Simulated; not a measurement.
# Is this Y2Hf2F stable against decomposition?

Method: DFT PBE, scalar-relativistic, plane waves, PAW. All cells share a 420 eV cutoff and Γ-centred k meshes spaced about 0.3 Å⁻¹ or finer (0.25 for metals, 2π included). No spin polarisation.

Formation energies are uncorrected and refer to the elements' standard structures at the same level (F₂ as a molecule).

Temperature and zero-point effects are left out. These runs have no spin–orbit coupling, which can matter for Hf. A magnetic state wasn't ruled out in cells without spin, among them Y2Hf2F Amm2.

The competitors are the elements and 3 reference phases of this chemical system (from databases or known types: HfF4, YF, YF3), relaxed at the same level; other known phases may be missing.

The candidate was reached from: random cell.

```
CELL_PARAMETERS angstrom
3.44098 0.00000 0.00000
0.00000 2.04567 9.20851
0.00000 -2.04567 9.20851
ATOMIC_POSITIONS crystal
Y 0.50000 0.09493 0.09493
Y 0.00000 0.88364 0.88364
Hf 0.50000 0.27670 0.27670
Hf 0.00000 0.70408 0.70408
F 0.00000 0.00730 0.00730
```

Problem. Into what would it decompose?

Solution. Its formation energy is -0.863 eV/atom. The lowest competing mixture at this composition is this:

```csv
phase,space group,source,share of atoms,ΔE_f (eV/atom)
Y,-,element,0.3333,0.000
Hf,-,element,0.4000,-0.0012
YF3,Pnma (No. 62),COD,0.2667,-4.114
```

The lowest database cell of Hf (-0.0012) lies slightly below the reference, hence the non-zero entry.

The mixture lies at -1.098 eV/atom, and the candidate lies 0.24 eV/atom above it (0.23 eV/atom from unrounded values). The candidate matches no cell in the subsets of the Crystallography Open Database and the Materials Project at hand. The margin is far too high for a likely synthesis.
